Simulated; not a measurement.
The relaxed structure here is a generated cell of BeNi: the first start was made by a random draw of sites in a space group, and the end was not matched to a known phase here, so it may be hypothetical.

One stationary structure of BeNi. Space group P6₃/mmc (No. 194). Calculation: PBE (plane waves to 420 eV, PAW, scalar-relativistic).

```cif
data_Be4Ni4
_chemical_formula_sum 'Be4 Ni4'
_space_group_name_H-M_alt 'P63/mmc'
_space_group_IT_number 194
_space_group_name_Hall '-P 6c 2c'
_cell_length_a 3.61868
_cell_length_b 3.61868
_cell_length_c 6.52204
_cell_angle_alpha 90.000
_cell_angle_beta 90.000
_cell_angle_gamma 120.000
loop_
_atom_site_label
_atom_site_type_symbol
_atom_site_symmetry_multiplicity
_atom_site_Wyckoff_symbol
_atom_site_fract_x
_atom_site_fract_y
_atom_site_fract_z
_atom_site_occupancy
Be1 Be 4 f 0.33333 0.66667 0.08883 1
Ni1 Ni 2 d 0.66667 0.33333 0.25000 1
Ni2 Ni 2 a 0.00000 0.00000 0.00000 1
```

```yaml
volume_per_atom: 9.25 Å³
density: 6.08 g/cm³
band_gap: no gap (metallic)
Density of states at the Fermi level: about 0.30 states/eV/atom (0.05 eV Fermi–Dirac broadening, 15×15×7 k-mesh)
magnetic_moment: zero (the starting moments vanished)
shortest_distances: Be–Be 2.10 Å; Be–Ni 2.17 Å; Ni–Ni 2.65 Å
k-mesh: 15×15×7
```

Band energies at high-symmetry points (eV from the Fermi level; labels of this space group; no spin-orbit coupling), from −5 eV up to 1.2 eV:

```json
[
 {"point": "Γ", "energies": "-4.12 -3.87 -3.87 -3.87 -3.87 -2.58 -2.58 -2.44 -2.44 -2.02 -1.91 -1.91 -1.86 -1.86 -1.16 -0.87 -0.87 -0.83 -0.65 -0.65"},
 {"point": "M", "energies": "-4.98 -4.29 -3.46 -3.03 -2.98 -2.69 -2.49 -2.49 -2.47 -2.24 -2.02 -1.98 -1.89 -1.84 -1.75 -1.63 -1.42 -1.25 -1.18 -1.11 -1.07 -0.65 0.77 0.80"},
 {"point": "K", "energies": "-4.48 -4.17 -4.17 -4.15 -4.15 -2.57 -2.57 -2.36 -2.23 -2.23 -2.21 -2.02 -1.79 -1.79 -1.78 -1.78 -1.31 -1.31 -1.24 -1.22 -0.26 0.23 0.23 1.08 1.08"},
 {"point": "A", "energies": "-4.58 -4.58 -3.84 -3.84 -3.84 -3.84 -2.75 -2.75 -2.75 -2.75 -1.47 -1.47 -1.47 -1.47 -1.35 -1.35 -0.95 -0.95 -0.95 -0.95 -0.40 -0.40"},
 {"point": "L", "energies": "-3.38 -3.38 -2.90 -2.90 -2.90 -2.90 -2.35 -2.35 -2.32 -2.32 -1.92 -1.92 -1.61 -1.61 -1.55 -1.55 -1.46 -1.46 -1.14 -1.14 1.06 1.06 1.17 1.17"},
 {"point": "H", "energies": "-4.82 -4.82 -3.05 -3.05 -2.85 -2.85 -2.55 -2.55 -2.31 -2.31 -1.68 -1.68 -1.53 -1.53 -1.49 -1.49 -1.36 -1.36 -1.15 -1.15 -0.07 -0.07"}
]
```

No spin polarisation in the result: the starting moments vanished. A magnetic state may lie lower.

The run could not lose the symmetry of its start: the end is stationary, and may be a saddle point rather than a minimum.
